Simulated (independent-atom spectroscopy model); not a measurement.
Model calculation of the specular X-ray reflectivity by Parratt recursion with Névot-Croce roughness and Henke factors; no beam divergence or background; θ is the grazing angle of incidence, not 2θ. Photon energy 17479.3 eV (λ = 0.7093 Å).

Q: A film of Ir lies on Al₂O₃ (density 3.95 g/cm³, roughness 0.43 nm). What thickness, density and surface roughness give this curve?

```csv
θ (°),log₁₀ R
0.07,-0.02
0.09,-0.03
0.11,-0.04
0.13,-0.05
0.15,-0.06
0.17,-0.07
0.19,-0.09
0.21,-0.11
0.23,-0.14
0.25,-0.20
0.27,-0.36
0.29,-0.66
0.31,-0.97
0.33,-1.11
0.35,-1.22
0.37,-1.70
0.39,-1.44
0.41,-1.64
0.43,-2.17
0.45,-1.79
0.47,-1.86
0.49,-2.47
0.51,-2.25
0.53,-2.05
0.55,-2.42
0.57,-2.87
0.59,-2.38
0.61,-2.39
0.63,-2.95
0.65,-2.98
0.67,-2.59
0.69,-2.73
0.71,-3.38
0.73,-3.11
0.75,-2.83
0.77,-3.05
0.79,-3.70
0.81,-3.28
0.83,-3.06
0.85,-3.34
0.87,-3.94
0.89,-3.46
0.91,-3.30
0.93,-3.60
0.95,-4.14
0.97,-3.66
0.99,-3.52
1.01,-3.84
1.03,-4.33
1.05,-3.87
1.07,-3.74
1.09,-4.06
1.11,-4.52
1.13,-4.08
1.15,-3.96
1.17,-4.26
1.19,-4.70
1.21,-4.30
1.23,-4.17
1.25,-4.45
```

A: The curve was made with thickness 24.6 nm, density 21.07 g/cm³ and roughness 0.32 nm. In a fit the fringe spacing fixes the thickness, the fringe contrast, and the critical angle where the film's is the higher one, the density, and the decay at high angle the roughness. Three successive clear minima on this grid, from 1.03° to 1.19°, give λ/(2Δsin θ) ≈ 25 nm without a refraction correction.
